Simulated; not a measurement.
A geometry of ZnAu away from equilibrium: step 4 of the relaxation of a randomly generated symmetric cell of ZnAu (space group No. 191). The numbers are results of PBE (plane waves to 420 eV, PAW, scalar-relativistic), not measurements. Γ-centred k-mesh 8×8×5 on the run's cell (coarser than for final values), Fermi–Dirac smearing 0.05 eV. The plane waves were selected for a different cell earlier on the path.

```
ZnAu
1.0
    4.76814     0.00000     0.00000
   -2.38407     4.12933     0.00000
    0.00000     0.00000     7.41798
Au Zn
4 4
Direct
  0.00000   0.00000   0.50000
  0.33333   0.66667   0.00000
  0.66667   0.33333   0.00000
  0.00000   0.00000   0.00000
  0.33333   0.66667   0.34805
  0.66667   0.33333   0.34805
  0.66667   0.33333   0.65195
  0.33333   0.66667   0.65195
```

Problem. Give the Cartesian forces on all atoms (eV/Å).

Solution. 
```json
[
 {"atom": "Au1", "Fx": "0.00", "Fy": "0.00", "Fz": "0.00"},
 {"atom": "Au2", "Fx": "0.00", "Fy": "0.00", "Fz": "0.00"},
 {"atom": "Au3", "Fx": "0.00", "Fy": "0.00", "Fz": "0.00"},
 {"atom": "Au4", "Fx": "0.00", "Fy": "0.00", "Fz": "0.00"},
 {"atom": "Zn5", "Fx": "0.00", "Fy": "0.00", "Fz": "-1.41"},
 {"atom": "Zn6", "Fx": "0.00", "Fy": "0.00", "Fz": "-1.41"},
 {"atom": "Zn7", "Fx": "0.00", "Fy": "0.00", "Fz": "1.41"},
 {"atom": "Zn8", "Fx": "0.00", "Fy": "0.00", "Fz": "1.41"}
]
```

The path ends in P6/mmm (No. 191). No spin polarisation in the result.

The run could not lose the symmetry of its start, so the end can be a saddle point.

The end of the path is a generated cell of ZnAu: the first start was made by a random draw of sites in a space group, and the end was not matched to a known phase here, so it may be hypothetical. Known forms of ZnAu include space group No. 221.
